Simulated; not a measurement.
This Mn2Te3S structure is the end of a relaxation. The cell was found from a structure generator's guess, not taken from experiment.

Computed with an electronic-structure code, DFT PBE, scalar-relativistic, plane waves, PAW. Cutoff 420 eV, Γ-centred mesh, Gaussian smearing, collinear spin.

```
Mn Te S
1.0
     3.10771    0.00000    0.00000
     0.00000    3.10771    0.00000
     0.00000    0.00000   14.60779
Mn Te S
2 3 1
Direct
  0.00000 0.00000 0.90483
  0.00000 0.00000 0.09517
  0.00000 0.00000 0.50000
  0.50000 0.50000 0.23331
  0.50000 0.50000 0.76669
  0.50000 0.50000 0.00000
```

Formation energies are uncorrected and refer to the elements' standard structures at the same level.

**Question.** What space group does it have?

**Answer.** P4/mmm (No. 123). Conventional cell: a = 3.108 Å, c = 14.608 Å. Mn is surrounded by 4 S at 2.60 Å, 1 Mn at 2.78 Å, 4 Te at 2.98 Å and 4 Mn at 3.11 Å; Te on a site of symmetry 4/mmm is surrounded by 4 Te at 3.11 Å; Te on a site of symmetry 4mm has 4 Mn at 2.98 Å, 4 Te at 3.11 Å and 1 S at 3.41 Å; S has 8 Mn at 2.60 Å, 4 S at 3.11 Å and 2 Te at 3.41 Å.

**Question.** What is its formation energy per atom?

**Answer.** +0.10 eV/atom. It can't be a ground state, since the elements alone are lower.

**Question.** Is it a metal?

**Answer.** Yes, bands cross the Fermi level on the 10×10×2 mesh.

**Question.** Which magnetic moments does it keep?

**Answer.** 1.10 μB per atom net, the space between the atoms included; by site: Mn 3.3 (×2) μB.

The last run used collinear spin, a 10×10×2 mesh (in the run's order of axes) for its 6-atom cell and Gaussian smearing of 0.10 eV. Weakly bound directions are ill-defined at this level, which has no dispersion term. Spin–orbit coupling, which can matter for Te, is left out. No Hubbard U is applied to the 3d shell of Mn. The reference forms of S and Te are held partly by dispersion forces, which this level lacks. The magnetic state reached may not be the lowest. A structure relaxed within its symmetry needn't be a true minimum.

Cost: 4 of the runs behind this (inputs of 6 atoms; 1 unconverged or failed) lasted 3.3 to 24 min of wall time each, on one thread of Arm Neoverse N1. Launch command: `dft run input.yaml --threads 1 --pin off --max-ram 2560MiB --backend cpu --events-out ev --progress --plain --runs-dir out`. The hosts were shared, and the program was a development build.
